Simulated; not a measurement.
Input file for the program:

Input:
```yaml
crystal:
  lattice:
    - [3.8261384035, 0.0, 0.0]
    - [-1.9130692018, 3.3135330559, 0.0]
    - [0.0, 0.0, 6.321542384]
  atoms:
    - { symbol: Si, position: [0.3333333333, 0.6666666667, 0.0629205067] }
    - { symbol: Si, position: [0.6666666667, 0.3333333333, 0.9370794933] }
    - { symbol: Si, position: [0.6666666667, 0.3333333333, 0.5629205067] }
    - { symbol: Si, position: [0.3333333333, 0.6666666667, 0.4370794933] }
kpoints:
  mp_grid: { grid: [8, 8, 5] }
basis: { xc_grid: 2 }
hamiltonian:
  xc: pbesol
  pseudopotentials: { kind: paw }
scf:
  occupations: { method: gaussian, width: 0.01 }
relax:
  f_tol: 0.002
  max_steps: 60
  cell: { stress_tol: 0.008 }
output: { eigenvalues: true }
```

Output (shortened):

```
Pseudopotential: Si, paw, valence charge 4
Functional definition: PBEsol
Crystal: 4 atoms, lattice volume = 80.145 Å³
Basis set: ecut = 420 eV, 1581 PW (Γ), exchange–correlation on 54×54×90 points (8 copies of the dense FFT grid, shifted against one another)
Bands: 12, of which v1, the nominal top of the filled ones, is band 8 counted from 1 (7 counted from 0)
Symmetry: 24 space group operations
Space group: P63/mmc (ITA 194), of the structure as read, at distance tolerance 4.3e-5 Å
k-points: 30 of 320
SCF iter   1: F=—  HF=-2485.927582 eV  |F-HF|=—  |Δ(HF+E_count)|=         —  Δρ=2.60e-3  dr2=6.39e-3  ethr=1.77e-3  ⟨swp⟩=6.7  Hψ=2642  notcnv=0
preconditioner: auto → none
SCF iter   2: F=—  HF=-2485.926856 eV  |F-HF|=—  |Δ(HF+E_count)|=   7.26e-4  Δρ=9.90e-4  dr2=7.40e-4  ethr=3.99e-5  ⟨swp⟩=2.4  Hψ=946  notcnv=0
SCF iter   3: F=—  HF=-2485.926875 eV  |F-HF|=—  |Δ(HF+E_count)|=   1.92e-5  Δρ=1.66e-4  dr2=1.16e-5  ethr=4.62e-6  ⟨swp⟩=3.0  Hψ=706  notcnv=0
SCF iter   4: F=—  HF=-2485.926909 eV  |F-HF|=—  |Δ(HF+E_count)|=   3.41e-5  Δρ=1.25e-5  dr2=8.28e-8  ethr=7.24e-8  ⟨swp⟩=2.7  Hψ=603  notcnv=0
iter 5 did not close the SCF: its close was put off for the readings that it lacked (scf_convergence_deferred on its scf_iter line)
SCF iter   5: F=-2485.926909 eV  HF=-2485.926909 eV  |F-HF|=2.14e-9  |Δ(HF+E_count)|=   1.73e-8  Δρ=3.20e-6  dr2=4.22e-9  ethr=5.18e-10  ⟨swp⟩=2.4  Hψ=582  notcnv=0
SCF iter   6: F=-2485.926909 eV  HF=-2485.926909 eV  |F-HF|=9.55e-12  |Δ(HF+E_count)|=   2.51e-9  Δρ=1.83e-7  dr2=2.24e-11  ethr=2.64e-11  ⟨swp⟩=1.5  Hψ=1122  notcnv=0
SCF 1 converged in 6 iterations: F = -2485.926909 eV  dr2 = 2.24e-11
relax step   1: F+E_penalty+E_count = -2485.92690915 eV  Δ(F+E_penalty+E_count) = +0.000e0 eV  max|allowed force component| = 3.535e-3 eV/Å  Δτ_max = 0.0000 Å  P = -0.003 GPa  Ω = 80.145 Å³  (6 SCF iters, dr2 threshold 1.00e-7 eV, accepted)
Crystal: 4 atoms, lattice volume = 80.141 Å³
iter 1 solved again at ethr=2.49e-8 eV; its pass at ethr=3.10e-3 eV (dr2=3.99e-6 eV) is discarded
SCF iter   1: F=—  HF=-2485.926902 eV  |F-HF|=—  |Δ(HF+E_count)|=         —  Δρ=7.00e-5  dr2=5.60e-6  ethr=2.49e-8  ⟨swp⟩=2.4  Hψ=2735  notcnv=0
preconditioner: auto → none
SCF iter   2: F=—  HF=-2485.926916 eV  |F-HF|=—  |Δ(HF+E_count)|=   1.43e-5  Δρ=2.40e-5  dr2=3.93e-7  ethr=2.49e-8  ⟨swp⟩=2.1  Hψ=550  notcnv=0
SCF iter   3: F=—  HF=-2485.926916 eV  |F-HF|=—  |Δ(HF+E_count)|=   5.36e-8  Δρ=6.13e-6  dr2=1.50e-8  ethr=2.45e-9  ⟨swp⟩=2.7  Hψ=603  notcnv=0
SCF iter   4: F=-2485.926916 eV  HF=-2485.926916 eV  |F-HF|=9.09e-12  |Δ(HF+E_count)|=   4.38e-9  Δρ=2.19e-7  dr2=2.09e-11  ethr=3.73e-11  ⟨swp⟩=4.2  Hψ=1272  notcnv=0
SCF 2 converged in 4 iterations: F = -2485.926916 eV  dr2 = 2.09e-11
relax step   2: F+E_penalty+E_count = -2485.92691589 eV  Δ(F+E_penalty+E_count) = -6.744e-6 eV  max|allowed force component| = 3.271e-3 eV/Å  Δτ_max = 0.0006 Å  P = -0.002 GPa  Ω = 80.141 Å³  energy of the carried Pulay correction = +6.214e-7 eV  (4 SCF …
Crystal: 4 atoms, lattice volume = 80.141 Å³
iter 1 solved again at ethr=3.58e-9 eV; its pass at ethr=3.10e-3 eV (dr2=5.73e-7 eV) is discarded
SCF iter   1: F=—  HF=-2485.926904 eV  |F-HF|=—  |Δ(HF+E_count)|=         —  Δρ=2.65e-5  dr2=7.97e-7  ethr=3.58e-9  ⟨swp⟩=2.4  Hψ=2736  notcnv=0
preconditioner: auto → none
SCF iter   2: F=—  HF=-2485.926920 eV  |F-HF|=—  |Δ(HF+E_count)|=   1.61e-5  Δρ=9.36e-6  dr2=5.89e-8  ethr=3.58e-9  ⟨swp⟩=2.1  Hψ=550  notcnv=0
SCF iter   3: F=—  HF=-2485.926920 eV  |F-HF|=—  |Δ(HF+E_count)|=   7.89e-9  Δρ=2.37e-6  dr2=2.29e-9  ethr=3.68e-10  ⟨swp⟩=2.7  Hψ=604  notcnv=0
SCF iter   4: F=-2485.926920 eV  HF=-2485.926920 eV  |F-HF|=9.09e-13  |Δ(HF+E_count)|=  5.36e-10  Δρ=9.91e-8  dr2=3.96e-12  ethr=1.37e-11  ⟨swp⟩=3.9  Hψ=1051  notcnv=0
SCF 3 converged in 4 iterations: F = -2485.926920 eV  dr2 = 3.96e-12
relax step   3: F+E_penalty+E_count = -2485.92691995 eV  Δ(F+E_penalty+E_count) = -4.061e-6 eV  max|allowed force component| = 2.886e-4 eV/Å  Δτ_max = 0.0003 Å  P = -0.001 GPa  Ω = 80.141 Å³  energy of the carried Pulay correction = +6.451e-7 eV  (4 SCF …
Crystal: 4 atoms, lattice volume = 80.141 Å³
iter 1 solved again at ethr=5.81e-8 eV; its pass at ethr=3.10e-3 eV (dr2=9.30e-6 eV) is discarded
SCF iter   1: F=—  HF=-2485.926903 eV  |F-HF|=—  |Δ(HF+E_count)|=         —  Δρ=5.56e-7  dr2=7.18e-11  ethr=5.81e-8  ⟨swp⟩=3.0  Hψ=3810  notcnv=0
preconditioner: auto → none
SCF iter   2: F=—  HF=-2485.926921 eV  |F-HF|=—  |Δ(HF+E_count)|=   1.80e-5  Δρ=3.05e-7  dr2=2.76e-11  ethr=1.00e-12  ⟨swp⟩=3.1  Hψ=848  notcnv=0
SCF iter   3: F=—  HF=-2485.926921 eV  |F-HF|=—  |Δ(HF+E_count)|=  1.00e-11  Δρ=2.14e-7  dr2=1.08e-11  ethr=1.00e-12  ⟨swp⟩=1.0  Hψ=360  notcnv=0
SCF iter   4: F=-2485.926921 eV  HF=-2485.926921 eV  |F-HF|=2.73e-12  |Δ(HF+E_count)|=  2.00e-11  Δρ=3.46e-8  dr2=5.87e-13  ethr=1.00e-12  ⟨swp⟩=4.0  Hψ=1560  notcnv=0
SCF 4 converged in 4 iterations: F = -2485.926921 eV  dr2 = 5.87e-13
relax step   4: F+E_penalty+E_count = -2485.92692109 eV  Δ(F+E_penalty+E_count) = -1.135e-6 eV  max|allowed force component| = 2.815e-4 eV/Å  Δτ_max = 0.0000 Å  P = -0.001 GPa  Ω = 80.141 Å³  stress off target by 1.88e-3 GPa  SCF on the basis re-selected at …
basis re-selected at this cell: Δ(F+E_penalty+E_count) = -1.135e-6 eV, ΔP =  0.000 GPa vs the last step
the relaxation is at rest under the 24 symmetry operations that the run kept from its start: a minimum is not shown …
SCF converged after 4 iterations
Stability not checked: this state was not tested for a lower state beside it, because too few of the mixer's solves of this state at the end of the SCF gave a …
Free energy (F): -2485.926921 eV
Harris-Foulkes:  -2485.926921 eV  (|F-HF|=2.73e-12)
Internal energy: -2485.926921 eV  (E = F + TS)
E sigma→0 (E₀):  -2485.926921 eV
Fermi energy:    6.580729 eV
--- Per-component energies (eV) ---
  E_band       = 17.462812
  E_kinetic    = 161.134711
  E_local      = -110.407307  (includes V_loc(G=0)·N_el)
  E_nonlocal   = 104.164130
  E_hartree    = 29.864777
  E_xc         = -218.677415
  E_vxc        = -187.276712  (∫ρ·V_xc dr)
  E_paw        = -1995.791817  (= ΣΔE_a)
  E_vpaw       = -9.881592  (= ΣTr[D̂ρ^β])
  E_aug_tail   = 0.000023  (compensation charges beyond the density's cutoff)
  E_ewald      = -456.340266
  E_core_change = 0.126243  (= ΣΔE_core)
  E_smearing   =  0.000000  (= −TS)
  E_closure    =  0.000000  (closes the sum)
  Σ components = -2485.926921   (vs F -2485.926921, Δ=0.00e0)
  [band-id]    e_kinetic+e_local+e_nonlocal+2·e_hartree+e_vxc+e_vpaw+e_augmentation_tail = 17.462807   (vs E_band 17.462812, Δ=-5.18e-6)
--- Forces (eV/Å), atoms counted from 1 ---
  atom   1  Si     0.00000000     0.00000000    -0.00028155
  atom   2  Si     0.00000000     0.00000000     0.00028155
  atom   3  Si     0.00000000     0.00000000    -0.00028155
  atom   4  Si     0.00000000     0.00000000     0.00028155
  max |Σ_I F_I| component: 5.55e-17 eV/Å
--- Stress (GPa, compression-positive) ---
       -0.001880       0.000000       0.000000
        0.000000      -0.001880       0.000000
        0.000000       0.000000       0.000578
  P = ⅓ Tr σ = -0.0011 GPa (-0.011 kbar)
--- Band table (eV; the first three rows and the last of 30) ---
  k-point 0: bands = ["-5.8227", "-3.5139", "-0.8491", "4.9002", "4.9002", "6.0781", "6.4338", "6.4338", "7.3985", "8.3826", "8.3826", "8.7283"]
  k-point 1: bands = ["-5.6927", "-3.9591", "-0.1597", "4.9246", "5.0009", "5.0009", "6.1984", "6.1984", "7.5295", "8.5932", "8.5932", "9.0156"]
  k-point 2: bands = ["-5.3091", "-4.6986", "1.3023", "3.0731", "5.2915", "5.2915", "5.7286", "5.7286", "7.9107", "8.4870", "9.0702", "9.0702"]
  k-point 29: bands = ["-2.6638", "-2.3312", "-1.0527", "-0.7063", "1.8281", "2.3627", "4.0055", "4.3828", "7.9164", "8.3693", "9.3077", "10.5521"]
--- Relaxed structure (3 steps of the walk, 3 accepted, 1 SCFs on fresh bases) ---
  F+E_penalty+E_count = -2485.92692109 eV   max|allowed force component| = 2.815e-4 eV/Å   (the final SCF, on the basis selected at the relaxed cell)
  cell:  # Å, volume = 80.1412 Å³
    - [3.825361576238887, 2.8861726986472078e-11, 0.0]
    - [-1.9126807881444383, 3.312860303669328, 0.0]
    - [0.0, 0.0, 6.323828863344197]
  atoms:
    - { symbol: Si, position: [0.3333333333333332, 0.6666666666666665, 0.06298100908225143] }
    - { symbol: Si, position: [0.6666666666666666, 0.33333333333333326, 0.9370189909177487] }
    - { symbol: Si, position: [0.6666666666666666, 0.33333333333333326, 0.5629810090822515] }
    - { symbol: Si, position: [0.3333333333333332, 0.6666666666666665, 0.43701899091774865] }
```

Cost: about 6 core-seconds (a rough figure) on shared cores.

Space group P6_3/mmc. The workflow started from a Materials Project entry (that database holds measured and hypothetical structures alike); the Crystallography Open Database copy checked does not list it. It is not the phase usual at ambient conditions (space group No. 227). The cell was relaxed with PBEsol under the symmetry of its start; its stability against distortions is not shown here.

Potentials: the later of the program's two PAW sets.

The program is a plane-wave DFT code.
